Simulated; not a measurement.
## Profile along the Bi–Bi line in Bi (space group Cmcm)

Bi (space group Cmcm)

```yaml
crystal:
  lattice:
    - [2.31326, -2.29423, 0.00000]
    - [2.31326, 2.29423, 0.00000]
    - [0.00000, 0.00000, 6.47128]
  atoms:
    - { symbol: Bi, position: [0.53384, 0.46616, 0.75000] }
    - { symbol: Bi, position: [0.46616, 0.53384, 0.25000] }
```

Fields along a shortest Bi–Bi line of a (110) plane (3.26 Å), from Bi to Bi, interpolated on the slice's grid (step about 0.3 Å). Computed with r2SCAN (plane waves to 500 eV, PAW, scalar-relativistic). k mesh 14×14×7. These are valence fields of a PAW run, semicore shells included where kept as valence: close to a nucleus they are smooth pseudo fields. Bi was relaxed with its symmetry unable to fall. Spin-orbit coupling is left out, though Bi is heavy. The relaxation of Bi began in P2_1/m and ended in this group. This structure of Bi comes from the Materials Project and wasn't matched to a measured cell, so whether it has been observed is unchecked; the measured ambient cells at hand have space group No. 166.

| distance from Bi (Å) | valence electron density (e/Å³) | electron localisation function |
|---|---|---|
| 0.00 | 8.19 | x |
| 0.16 | 7.66 | x |
| 0.33 | 6.57 | x |
| 0.49 | 5.09 | x |
| 0.65 | 3.13 | 0.33 |
| 0.81 | 1.60 | 0.43 |
| 0.98 | 0.80 | 0.44 |
| 1.14 | 0.44 | 0.43 |
| 1.30 | 0.30 | 0.44 |
| 1.47 | 0.23 | 0.44 |
| 1.63 | 0.21 | 0.43 |
| 1.79 | 0.23 | 0.43 |
| 1.96 | 0.30 | 0.43 |
| 2.12 | 0.44 | 0.42 |
| 2.28 | 0.80 | 0.43 |
| 2.44 | 1.60 | 0.43 |
| 2.61 | 3.14 | 0.33 |
| 2.77 | 5.10 | x |
| 2.93 | 6.58 | x |
| 3.10 | 7.67 | x |
| 3.26 | 8.19 | x |

x: too close to a nucleus for the ELF to mean much.

Density on the Bi–Bi line (3.26 Å) at its midpoint: 0.21 e/Å³. ELF at that point: 0.43.
